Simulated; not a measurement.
LiNbSe₂:
```
CELL_PARAMETERS angstrom
      3.47443     0.00000     0.00000
     -1.73721     3.00894     0.00000
      0.00000     0.00000    13.24562
ATOMIC_POSITIONS crystal
  Se 0.33333 0.66667 0.62428
  Nb 0.00000 0.00000 0.75000
  Se 0.33333 0.66667 0.87572
  Li 0.00000 0.00000 0.00000
  Se 0.66667 0.33333 0.12428
  Nb 0.00000 0.00000 0.25000
  Se 0.66667 0.33333 0.37572
  Li 0.00000 0.00000 0.50000
```

Cartesian axes are those of the cell as given.

Q: Give the high-frequency dielectric tensor and the Born effective charge tensors of the independent atoms from DFPT, plane-wave PAW PBE+D3(BJ).

A: 
ε∞:
```
15.9  0.00  0.00
0.00  15.9  0.00
0.00  0.00  8.73
```
Z* of atom 1 (Se), rows: field, columns: displacement, in e:
```
-0.15   0.00   0.00
 0.00  -0.15   0.00
 0.00   0.00  -1.01
```
Z* of atom 2 (Nb), rows: field, columns: displacement, in e:
```
-0.74   0.00   0.00
 0.00  -0.74   0.00
 0.00   0.00  -0.15
```
Z* of atom 4 (Li), rows: field, columns: displacement, in e:
```
1.04  0.00  0.00
0.00  1.04  0.00
0.00  0.00  2.17
```

Static charges for comparison (Bader): Se1 -1.05, Nb2 +1.24, Li4 +0.87 e. Born charges measure polarisation by displacement and can exceed these by far.

Space group P6_3/mmc. The cell is a constructed one: a structure type filled with these elements; the Crystallography Open Database copy checked does not list it. Whether it is the stable phase at ambient conditions was not checked. The PBE+D3(BJ) relaxation kept the symmetry of its start; of distortions, only those at the zone centre were tested. No spin polarisation was allowed. Spin–orbit coupling is left out wherever it is not named.

Potentials: the later of the program's two PAW sets.
